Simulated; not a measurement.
RuF$_{3}$:
```yaml
crystal:
  lattice:
    - [5.19768, 0.00000, 0.00000]
    - [-2.59884, 4.50132, 0.00000]
    - [0.00000, 0.00000, 31.00000]
  atoms:
    - { symbol: Ru, position: [0.33333, 0.66667, 0.50000] }
    - { symbol: Ru, position: [0.66667, 0.33333, 0.50000] }
    - { symbol: F, position: [0.34622, 0.00000, 0.46546] }
    - { symbol: F, position: [0.65378, 0.00000, 0.53454] }
    - { symbol: F, position: [0.65378, 0.65378, 0.46546] }
    - { symbol: F, position: [0.00000, 0.65378, 0.53454] }
    - { symbol: F, position: [0.34622, 0.34622, 0.53454] }
    - { symbol: F, position: [0.00000, 0.34622, 0.46546] }
```
The run is spin-polarised; directions of the spins, atom by atom: ↑ ↑ 0 0 0 0 0 0.
Free-standing layer in the xy plane with vacuum along z and no interaction between images.

Relaxed with r²SCAN+D4. Special points in fractions of this cell's reciprocal vectors: Γ (0.000, 0.000, 0.000); M (0.500, 0.000, 0.000); K (0.333, 0.333, 0.000).

Task: List the band energies nearest the valence-band maximum at these points for r²SCAN+D4 in a plane-wave PAW code.

Result: In eV from the valence-band maximum; about four levels below and three above (degenerate sets whole), none deeper than 8.9 eV; points with the same levels are listed once.

```
k                      below                above
---  -----------------------  -------------------
Γ ↑  -0.93 -0.93 -0.56 -0.56  2.34 2.34 2.54 2.54
M ↑  -0.79 -0.75 -0.70 -0.67       2.10 2.18 2.55
K ↑  -0.85 -0.79 -0.65 -0.65       1.98 2.33 2.33
Γ ↓    -0.50 -0.50 0.00 0.00  0.43 0.80 2.64 2.64
M ↓  -0.49 -0.42 -0.41 -0.14       0.74 0.87 2.49
K ↓  -0.49 -0.45 -0.45 -0.16       0.83 0.83 2.39
```

Space group P-31m (BiI3-type). The layer was typed in or built on a layer type; whether it exists free-standing was not checked. The cell was relaxed with r²SCAN+D4 under the symmetry of its start; its stability against distortions is not shown here. Magnetic state: ferromagnetic, chosen from 3 collinear starts compared on coarse meshes (ties went to the first, and starts can fall back to one state), not a proven ground state. Other orbital occupations within this spin state were not tried. No Hubbard U is applied. Spin–orbit coupling is left out wherever it is not named.

Potentials: the later of the program's two PAW sets.
